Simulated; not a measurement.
Data:

B$_{2}$Ir:
```yaml
crystal:
  lattice:
    - [-1.39257, 1.39257, 3.40930]
    - [1.39257, -1.39257, 3.40930]
    - [1.39257, 1.39257, -3.40930]
  atoms:
    - { symbol: Ir, position: [0.00000, 0.00000, 0.00000] }
    - { symbol: B, position: [0.31975, 0.31975, 0.00000] }
    - { symbol: B, position: [0.68025, 0.68025, 0.00000] }
```

This is the PBEsol-relaxed structure.

Task: All from DFT-PBEsol with PAW potentials, unless another level is named. Predict the electronic character.

Result: metallic (no gap).

Task: And the formation energy from the elements (no fitted shifts)?

Result: 0.26 eV/atom.

Task: And the density of states at the Fermi level?

Result: 0.44 states/eV per atom (mean over ±0.08 eV).

Task: Next, the gap with spin–orbit coupling?

Result: none (metallic).

Space group I4/mmm (MoSi2 or CaC2 type). The cell is a constructed one: a structure type filled with these elements; neither database checked (COD, Materials Project) lists it. Its standing as an ambient phase is unchecked. The cell was relaxed with PBEsol under the symmetry of its start; its stability against distortions is not shown here. No spin polarisation was allowed. The references are the lowest solids computed at this level, not always the standard phases. Scalar-relativistic: spin–orbit coupling is off unless named, which matters more the heavier the elements.

Potentials: the earlier of the program's two PAW sets. The files were generated under PBE; for other functionals the program regenerates the frozen cores, and for LDA and PBEsol the local potential too.
